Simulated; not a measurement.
A starting guess for MoP:

```
CELL_PARAMETERS angstrom
      2.98696     0.00000     0.00000
      0.00000     2.98696     0.00000
      0.00000     0.00000     2.98696
ATOMIC_POSITIONS crystal
  Mo 0.00000 0.00000 0.00000
  P  0.50000 0.50000 0.50000
```

**Question.** What pressure does the unnamed program at the PBE level (PAW) find here?

**Answer.** 3.6 GPa.

**Question.** Cell and atoms are relaxed under the start's symmetry. What changes?

**Answer.** The volume grows by 1.5 % and the energy changes by -2 meV/atom; space group Pm-3m. Structure at the end of this first relaxation, on a coarse k-mesh:
```
CELL_PARAMETERS angstrom
      3.00228     0.00000     0.00000
      0.00000     3.00228     0.00000
      0.00000     0.00000     3.00228
ATOMIC_POSITIONS crystal
  Mo 0.00000 0.00000 0.00000
  P  0.50000 0.50000 0.50000
```

A made-up cell: these elements were put on the sites of a structure type; neither database checked (COD, Materials Project) lists it. COD files the formula under space group No. 187, so this cell is another polymorph or a model. Whether it is the stable phase at ambient conditions was not checked. The cell was relaxed with PBE under the symmetry of its start; whether a distortion lowers the energy is not shown. The run is not spin-polarised.

Potentials: the later of the program's two PAW sets.
